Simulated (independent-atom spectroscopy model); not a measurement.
# Electron backscattering and penetration of Ca₂GePd₃

Material: Ca₂GePd₃, density 6.967 g/cm³ (from a DFT-relaxed cell). Monte Carlo simulation with 6000 electron tracks, free-atom Dirac elastic cross sections and the Joy-Luo stopping power; no straggling, secondaries or channelling.

Beam tilt 70° from the normal.

| beam (keV) | backscatter coefficient | mean exit energy / beam energy | depth holding 99 % of tracks (nm) | median deposition depth (nm) | radius holding 90 % of exits (nm) |
| --- | --- | --- | --- | --- | --- |
| 25 | 0.62 | 0.83 | 1700 | 430 | 950 |
| 30 | 0.63 | 0.84 | 2200 | 580 | 1300 |
| 50 | 0.63 | 0.84 | 5400 | 1400 | 3100 |

Run: 2.1 s of CPU time on 1 thread of Intel(R) Xeon(R) Processor @ 2.60GHz (shared host), peak memory 0.87 GiB.
